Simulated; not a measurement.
AgI (zinc blende, space group No. 216) at seven volumes, DFT-PBEsol with PAW potentials, scaled uniformly. One row is withheld.

| V (Å³/atom) | P (GPa) |
|---|---|
| 30.524 | 4.17 |
| 31.530 | 2.51 |
| 32.536 | 1.14 |
| 33.543 | 0.01 |
| 34.549 | ? |
| 35.555 | -1.70 |
| 36.561 | -2.33 |

Q: Fit the shown pressures and predict the withheld one.

A: Third-order Birch–Murnaghan: P = (3/2)B₀(x^(7/2) − x^(5/2))[1 + (3/4)(B′ − 4)(x − 1)] with x = (V₀/V)^(2/3). Least squares on the six rows gives V₀ = 33.551 Å³/atom, B₀ = 34.19 GPa, B′ = 5.38. At V = 34.549, x = 0.9806 and P = -0.93 GPa. The run itself gave -0.93 GPa.

Space group F-43m (zinc blende). The cell was relaxed with PBEsol under the symmetry of its start. No spin polarisation was allowed. Scalar-relativistic: spin–orbit coupling is off unless named, which matters more the heavier the elements.

Potentials: the earlier of the program's two PAW sets. The files were generated under PBE; for other functionals the program regenerates the frozen cores, and for LDA and PBEsol the local potential too.
